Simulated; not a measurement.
ScSiCN:
```yaml
crystal:
  lattice:
    - [3.31134, 0.00000, 0.00000]
    - [-1.65567, 2.86771, 0.00000]
    - [0.00000, 0.00000, 5.23559]
  atoms:
    - { symbol: Sc, position: [0.33333, 0.66667, 0.52314] }
    - { symbol: Si, position: [0.66667, 0.33333, 0.99381] }
    - { symbol: C, position: [0.33333, 0.66667, 0.08276] }
    - { symbol: N, position: [0.66667, 0.33333, 0.65028] }
```

Relaxed with PBE. Special points in fractions of this cell's reciprocal vectors: Γ (0.000, 0.000, 0.000); M (0.500, 0.000, 0.000); K (0.333, 0.333, 0.000); A (0.000, 0.000, 0.500); L (0.500, 0.000, 0.500); H (0.333, 0.333, 0.500).

Q: List the band energies nearest the valence-band maximum at these points for plane-wave PAW PBE.

A: In eV from the valence-band maximum; about four levels below and three above (degenerate sets whole), none deeper than 8.9 eV; points with the same levels are listed once.

```csv
k,below,above
Γ,-2.93 -2.93 -0.61 -0.61 -0.57,3.25 3.75 3.75
M,-3.25 -2.81 -1.42 -0.29,2.42 3.02 4.35
K,-3.84 -2.56 -2.40 0.00,1.95 3.84 4.12
A,-2.95 -2.95 -2.02 -0.68 -0.68,4.19 4.19 4.50
L,-3.22 -3.03 -1.12 -0.69,2.11 3.01 3.96
H,-3.02 -2.60 -2.37 -0.44,1.91 2.62 4.45
```

Space group P3m1. The start of the workflow was typed in or built on a structure type; neither database checked (COD, Materials Project) lists it. Whether it is the stable phase at ambient conditions was not checked. The PBE relaxation kept the symmetry of its start; its stability against distortions is not shown here. No spin polarisation was allowed. The volume moved by -16 % from the start of the relaxation.

Potentials: the earlier of the program's two PAW sets.
